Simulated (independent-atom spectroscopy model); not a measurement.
X-ray reflectivity of Co / InP

Calculated: specular X-ray reflectivity by Parratt recursion with Névot-Croce roughness and Henke factors; no beam divergence or background; θ is the grazing angle of incidence, not 2θ. Photon energy 6930.3 eV; layers from the top.

| layer | density (g/cm³) | thickness (nm) | roughness of its top (nm) |
| --- | --- | --- | --- |
| Co | 8.81 | 34 | 0.76 |
| InP | 4.81 | substrate | 0.55 |

(θ (°), log₁₀ R): (0.080, 0.00), (0.110, -0.01), (0.140, -0.01), (0.170, -0.01), (0.200, -0.01), (0.230, -0.01), (0.260, -0.01), (0.290, -0.02), (0.320, -0.02), (0.350, -0.02), (0.380, -0.03), (0.410, -0.04), (0.440, -0.07), (0.470, -0.30), (0.500, -0.61), (0.530, -0.92), (0.560, -1.42), (0.590, -1.06), (0.620, -1.46), (0.650, -2.08), (0.680, -1.55), (0.710, -1.59), (0.740, -2.18), (0.770, -2.40), (0.800, -1.94), (0.830, -1.99), (0.860, -2.51), (0.890, -2.92), (0.920, -2.38), (0.950, -2.30), (0.980, -2.64), (1.010, -3.41), (1.040, -2.91), (1.070, -2.63), (1.100, -2.76), (1.130, -3.35), (1.160, -3.67), (1.190, -3.07), (1.220, -2.97), (1.250, -3.25), (1.280, -4.07), (1.310, -3.75), (1.340, -3.31), (1.370, -3.32), (1.400, -3.74), (1.430, -4.71), (1.460, -3.90), (1.490, -3.59), (1.520, -3.69), (1.550, -4.25)

The reflectivity stays below one half from 0.5° on. Away from its ends the grid shows 8 minima deeper than 0.02 in log₁₀ R, and log₁₀ R is -4.2 at 1.55°.
